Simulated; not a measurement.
AlPO4 in space group P6_3mc (No. 186; Al on 2b, P on 2b, O on 6c, O on 2b) at seven volumes, plane-wave PAW HSE06, shape and atoms relaxed at each. One row is withheld.

```tsv
V (Å³/atom)	P (GPa)	gap on the k-mesh (eV)
15.906	14.98	7.33
16.431	9.20	7.28
16.955	4.24	7.21
17.479	0.00	7.13
18.004	?	?
18.528	-6.72	6.90
19.053	-9.36	6.76
```

Problem. Fit the shown pressures and predict the withheld one.

Solution. Third-order Birch–Murnaghan: P = (3/2)B₀(x^(7/2) − x^(5/2))[1 + (3/4)(B′ − 4)(x − 1)] with x = (V₀/V)^(2/3). Least squares on the six rows gives V₀ = 17.480 Å³/atom, B₀ = 130.2 GPa, B′ = 4.19. At V = 18.004, x = 0.9805 and P = -3.62 GPa. The run itself gave -3.62 GPa.

Problem. Do the same for the gap.

Solution. A parabola in y = ln(V/V₀) gives E_g = 7.13 + (-3.2)y + (-12)y² eV; at y = 0.0295 that is 7.02 eV. The run gave 7.03 eV.

The workflow started from a Materials Project entry (that database holds measured and hypothetical structures alike); the Crystallography Open Database files this formula in space group No. 186, but the cells were not matched. Its standing as an ambient phase is unchecked. The HSE06 relaxation kept the symmetry of its start; its stability against distortions is not shown here. This symmetry holds the Al–O–P links along c straight, so compression has to shorten bonds where a free framework could tilt its tetrahedra. The fitted B₀ belongs to this constrained structure, and a framework free to tilt would be softer.

Potentials: the later of the program's two PAW sets.
